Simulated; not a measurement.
# SnO2 with La replacing Sn: gradients before and after relaxing the atoms

Start: a supercell of SnO2 (rutile type, P4_2/mnm) built from a measured structure from the Crystallography Open Database (COD), with all atoms left at the host's positions.

Space group Pmmm (No. 47); a = 6.7005, b = 6.7005, c = 9.5595 Å.

```csv
site,Wyckoff,site symmetry,x,y,z
La,1a,mmm,0.0000,0.0000,0.0000
Sn2,2q,mm2,0.0000,0.0000,0.3333
Sn4,1f,mmm,0.5000,0.5000,0.0000
Sn5,2t,mm2,0.5000,0.5000,0.3333
Sn7,2s,mm2,0.5000,0.0000,0.1667
Sn8,1d,mmm,0.5000,0.0000,0.5000
Sn10,2r,mm2,0.0000,0.5000,0.1667
Sn11,1g,mmm,0.0000,0.5000,0.5000
O13,2i,2mm,0.3071,0.0000,0.0000
O14,4w,.m.,0.3071,0.0000,0.3333
O16,2k,2mm,0.8071,0.5000,0.0000
O17,4x,.m.,0.8071,0.5000,0.3333
O19,4v,m..,0.5000,0.3071,0.1667
O20,2p,m2m,0.5000,0.3071,0.5000
O22,4u,m..,0.0000,0.8071,0.1667
O23,2n,m2m,0.0000,0.8071,0.5000
```

One atom of each set is listed.

All values are calculated (DFT, PBE, plane waves and PAW, scalar-relativistic, 420 eV cutoff, Γ-centred 3×3×2 k-points, Fermi–Dirac smearing 0.01 eV, cell charge -1), not measured.

The largest force at the start is 6.6 eV/Å. Relaxing the ions at fixed cell moves them by 0.246 Å at most (atom 22, O) and 0.090 Å rms.

```json
{"site": "La", "moved (Å)": "0.000", "first shell before": "6 O at 2.05–2.06 Å", "first shell after": "6 O at 2.16–2.29 Å", "V_zz before (10²¹ V/m²)": "15.30", "η before": "0.73"}
{"site": "Sn2", "moved (Å)": "0.050", "first shell before": "6 O at 2.05–2.06 Å", "first shell after": "6 O at 1.99–2.05 Å", "V_zz before (10²¹ V/m²)": "-4.51", "η before": "0.42"}
{"site": "Sn5", "moved (Å)": "0.012", "first shell before": "6 O at 2.05–2.06 Å", "first shell after": "6 O at 2.02–2.06 Å", "V_zz before (10²¹ V/m²)": "5.71", "η before": "0.87"}
{"site": "Sn7", "moved (Å)": "0.018", "first shell before": "6 O at 2.05–2.06 Å", "first shell after": "6 O at 2.00–2.06 Å", "V_zz before (10²¹ V/m²)": "-8.54", "η before": "0.36"}
{"site": "Sn8", "moved (Å)": "0.000", "first shell before": "6 O at 2.05–2.06 Å", "first shell after": "6 O at 2.04 Å", "V_zz before (10²¹ V/m²)": "-5.95", "η before": "0.69"}
{"site": "Sn10", "moved (Å)": "0.052", "first shell before": "6 O at 2.05–2.06 Å", "first shell after": "6 O at 1.96–2.09 Å", "V_zz before (10²¹ V/m²)": "8.11", "η before": "0.12"}
{"site": "Sn11", "moved (Å)": "0.000", "first shell before": "6 O at 2.05–2.06 Å", "first shell after": "6 O at 2.04 Å", "V_zz before (10²¹ V/m²)": "-5.69", "η before": "0.78"}
{"site": "O13", "moved (Å)": "0.104", "first shell before": "2 Sn at 2.05 Å, 1 La at 2.06 Å", "first shell after": "2 Sn at 2.00 Å, 1 La at 2.16 Å", "V_zz before (10²¹ V/m²)": "8.32", "η before": "0.62"}
{"site": "O16", "moved (Å)": "0.004", "first shell before": "3 Sn at 2.05–2.06 Å", "first shell after": "3 Sn at 2.06–2.09 Å", "V_zz before (10²¹ V/m²)": "-10.17", "η before": "0.20"}
{"site": "O22", "moved (Å)": "0.246", "first shell before": "2 Sn at 2.05–2.06 Å, 1 La at 2.05 Å", "first shell after": "2 Sn at 1.96–1.99 Å, 1 La at 2.29 Å", "V_zz before (10²¹ V/m²)": "8.87", "η before": "0.42"}
```

**Question.** How do the gradients change?

**Answer.** 

```
site  V_zz after  η after  change of V_zz
  La        24.0     0.49           +8.73
 Sn2        5.64     0.07               –
 Sn5        6.94     0.13           +1.23
 Sn7      -10.05     0.28           -1.51
 Sn8        5.62     0.78               –
Sn10      -12.63     0.85               –
Sn11       -3.73     0.58           +1.96
 O13        9.65     0.05           +1.33
 O16       -9.65     0.15           +0.52
 O22       10.80     0.15           +1.93
```

The largest change of V_zz along a kept axis is on La, from 15.30 to 24.0. In per cent, |V_zz| changes by +57 on La, -34 to +22 on Sn, -5 to +22 on O (all sites that start above 2, bar those whose gradient vanishes or changes sign or whose main axis turns by over 40°). Where |V_zz| stays above 0.1 and the axes keep their order, η moves most on O13, from 0.62 to 0.05. On La, Sn5 V_xx and V_yy change places (or their axes turn by over 50°), so the two values of η hide a larger change. On Sn10, Sn8, Sn2 the largest principal value lies along another axis in the second run, so the two V_zz can't be compared directly. The table leaves out 6 of the 16 sites, with |V_zz| up to 10.79; their tensors move by 1.25 at most along any direction. The statements above cover all sites. The electronic state changes along with the positions (a gap opens), so the changes aren't those of geometry alone. The host's own positions weren't relaxed first, so part of the change far from the defect can be the host's relaxation.

The defect repeats with the cell of 36 atoms, so it feels its images: sites between two images don't show the values beside a lone defect, and zeros or small values of η there can come from the images' arrangement. O and Sn carry a gradient in the pure host already, so the values there aren't the defect's effect alone. A uniform background compensates the cell's charge. Without spin–orbit coupling (the program notes it for La and Sn) the gradients can shift by some per cent, and by up to a factor of two, as the program warns.
Before: The run isn't spin-polarised, and a state with spin may lie lower. The defect cell has no gap above 0.1 eV on its mesh, so the values can hang on the smearing and the k-mesh. The cell keeps the host's lattice, where the PBE pressure is 21 GPa (in a charged cell this depends on the convention for the mean potential). The neighbours have not yet relaxed around the defect (largest force 6.6 eV/Å), so the values at and beside it are those of a strained start, not of the defect in a real crystal.
After: The relaxation keeps the site symmetry mmm of the start, so the impurity can't leave its site; a start off the site could end lower. The cell keeps the host's lattice, where the PBE pressure is 18 GPa (in a charged cell this depends on the convention for the mean potential).

Run times: of two timed runs behind this (inputs of 36 atoms), the shorter took 1.8 min of wall time and the longer 4.6 min, on one thread of Arm Neoverse V1. Launch command: `dft run input.yaml --threads 1 --pin off --max-ram 3072MiB --backend cpu --events-out ev --progress --plain --runs-dir out`. The machines were shared, and the program was a development build.
